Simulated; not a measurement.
Molecular dynamics on a 1×1×1 supercell (5 atoms) of CsHgCl3 (Pm-3m), relaxed with r2SCAN. Forces come from PBEsol in a plane-wave code: constant energy and volume (NVE), velocities drawn at 1300 K, steps of 1 fs. Spin polarisation is off, nuclei are classical, and the run is far too short for thermal averages.

```yaml
crystal:
  lattice:
    - [5.3224852495, 0.0, 0.0]
    - [0.0, 5.3224852495, 0.0]
    - [0.0, 0.0, 5.3224852495]
  atoms:
    - { symbol: Cs, position: [0.0, 0.0, 0.0] }
    - { symbol: Hg, position: [0.5, 0.5, 0.5] }
    - { symbol: Cl, position: [0.0, 0.5, 0.5] }
    - { symbol: Cl, position: [0.5, 0.0, 0.5] }
    - { symbol: Cl, position: [0.5, 0.5, 0.0] }
kpoints:
  mp_grid: { grid: [2, 2, 2] }
hamiltonian:
  xc: pbesol
scf:
  occupations: { method: fermi_dirac, width: 0.112 }
md:
  ensemble: nve
  temperature: 1300
  timestep: 1.0
  n_steps: 40
  initial_velocities: maxwell_boltzmann
  seed: 5646
```

Command: `dft run input.yaml --threads 4 --pin off --max-ram 4608MiB --backend cpu --events-out ev --progress --plain --runs-dir out`. It took 17 s on 4 threads of Arm Neoverse V1, on a shared host, load about 1.0 per core; peak host memory 0.47 GiB.

**Question.** How do temperature and energy develop?

**Answer.** The temperature goes from 1300 K to 891 K in 40 fs. The atoms start on their lattice sites with kinetic energy alone, so much of it first passes into potential energy. The conserved energy stays within 0.01 meV an atom. 

| step | t (fs) | T (K) | free energy F from step 0 (meV/atom) | kinetic energy (meV/atom) | largest force (eV/Å) |
| --- | --- | --- | --- | --- | --- |
| 0 | 0 | 1300 | 0.0 | 134.4 | 0.00 |
| 1 | 1 | 1300 | 0.0 | 134.4 | 0.03 |
| 2 | 2 | 1298 | 0.2 | 134.3 | 0.06 |
| 3 | 3 | 1296 | 0.4 | 134.1 | 0.08 |
| 4 | 4 | 1294 | 0.7 | 133.8 | 0.11 |
| 5 | 5 | 1290 | 1.0 | 133.4 | 0.14 |
| 6 | 6 | 1286 | 1.5 | 133.0 | 0.17 |
| 7 | 7 | 1281 | 2.0 | 132.5 | 0.19 |
| 8 | 8 | 1275 | 2.6 | 131.9 | 0.22 |
| 9 | 9 | 1269 | 3.2 | 131.2 | 0.25 |
| 10 | 10 | 1262 | 4.0 | 130.5 | 0.27 |
| 11 | 11 | 1254 | 4.8 | 129.7 | 0.30 |
| 12 | 12 | 1245 | 5.6 | 128.8 | 0.32 |
| 13 | 13 | 1237 | 6.6 | 127.9 | 0.35 |
| 14 | 14 | 1227 | 7.6 | 126.9 | 0.37 |
| 15 | 15 | 1217 | 8.6 | 125.8 | 0.40 |
| 16 | 16 | 1206 | 9.7 | 124.7 | 0.42 |
| 17 | 17 | 1195 | 10.8 | 123.6 | 0.44 |
| 18 | 18 | 1184 | 12.0 | 122.4 | 0.46 |
| 19 | 19 | 1172 | 13.2 | 121.2 | 0.48 |
| 20 | 20 | 1160 | 14.5 | 119.9 | 0.50 |
| 21 | 21 | 1147 | 15.8 | 118.6 | 0.52 |
| 22 | 22 | 1135 | 17.1 | 117.3 | 0.54 |
| 23 | 23 | 1122 | 18.5 | 116.0 | 0.56 |
| 24 | 24 | 1108 | 19.8 | 114.6 | 0.57 |
| 25 | 25 | 1095 | 21.2 | 113.2 | 0.59 |
| 26 | 26 | 1081 | 22.6 | 111.8 | 0.60 |
| 27 | 27 | 1068 | 24.0 | 110.4 | 0.62 |
| 28 | 28 | 1054 | 25.4 | 109.0 | 0.63 |
| 29 | 29 | 1040 | 26.9 | 107.6 | 0.64 |
| 30 | 30 | 1026 | 28.3 | 106.1 | 0.65 |
| 31 | 31 | 1013 | 29.7 | 104.7 | 0.66 |
| 32 | 32 | 999 | 31.2 | 103.3 | 0.67 |
| 33 | 33 | 985 | 32.6 | 101.9 | 0.68 |
| 34 | 34 | 971 | 34.0 | 100.4 | 0.69 |
| 35 | 35 | 958 | 35.4 | 99.0 | 0.70 |
| 36 | 36 | 944 | 36.8 | 97.6 | 0.71 |
| 37 | 37 | 931 | 38.2 | 96.2 | 0.71 |
| 38 | 38 | 917 | 39.6 | 94.9 | 0.72 |
| 39 | 39 | 904 | 41.0 | 93.5 | 0.72 |
| 40 | 40 | 891 | 42.3 | 92.1 | 0.73 |

Positions (Å) and forces (eV/Å) at step 40:
```
Cs  -0.054   0.009   0.210     0.130  -0.079  -0.253
Hg   2.660   2.697   2.532     0.179   0.125   0.528
Cl   0.061   2.354   2.690    -0.115   0.439   0.034
Cl   2.965   0.079   2.588    -0.353  -0.614   0.167
Cl   2.506   2.652  -0.008     0.160   0.129  -0.476
```
